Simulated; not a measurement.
ZnSiN2:
```
CELL_PARAMETERS angstrom
      5.28173     0.00000     0.00000
      0.00000     6.30530     0.00000
      0.00000     0.00000     5.06973
ATOMIC_POSITIONS crystal
  Zn 0.91578 0.87540 0.99445
  Zn 0.08422 0.12460 0.49445
  Zn 0.58422 0.37540 0.49445
  Zn 0.41578 0.62460 0.99445
  Si 0.57236 0.87486 0.49397
  Si 0.42764 0.12514 0.99397
  Si 0.92764 0.37486 0.99397
  Si 0.07236 0.62514 0.49397
  N  0.55521 0.90131 0.14844
  N  0.44479 0.09869 0.64844
  N  0.94479 0.40131 0.64844
  N  0.05521 0.59869 0.14844
  N  0.60814 0.34798 0.08914
  N  0.39186 0.65202 0.58914
  N  0.89186 0.84798 0.58914
  N  0.10814 0.15202 0.08914
```

Relaxed with PBE. Special points in fractions of this cell's reciprocal vectors: Γ (0.000, 0.000, 0.000); X (0.500, 0.000, 0.000); S (0.500, 0.500, 0.000); Y (0.000, 0.500, 0.000); Z (0.000, 0.000, 0.500); U (0.500, 0.000, 0.500); R (0.500, 0.500, 0.500); T (0.000, 0.500, 0.500).

Problem. List the band energies nearest the valence-band maximum at these points for PBE in a plane-wave PAW code.

Solution. In eV from the valence-band maximum; about four levels below and three above (degenerate sets whole), none deeper than 8.9 eV; points with the same levels are listed once.

```tsv
k	below	above
Γ	-0.37 -0.36 -0.34 -0.27	3.20 5.51 5.57
X	-0.44 -0.44 -0.15 -0.15	4.82 4.82 6.11 6.11
S	-0.58 -0.58 -0.38 -0.38	5.86 5.86 5.99 5.99
Y	-0.75 -0.75 -0.48 -0.48	5.01 5.01 5.31 5.31
Z	-0.40 -0.40 -0.24 -0.24	4.99 4.99 5.17 5.17
U	-0.39 -0.39 -0.39 -0.39	5.28 5.28 5.28 5.28
R	-0.52 -0.52 -0.39 -0.39	5.38 5.38 5.80 5.80
T	-0.78 -0.78 0.00 0.00	5.62 5.62 6.01 6.01
```

Space group Pna2_1. The cell was relaxed with PBE under the symmetry of its start.

Potentials: the earlier of the program's two PAW sets.
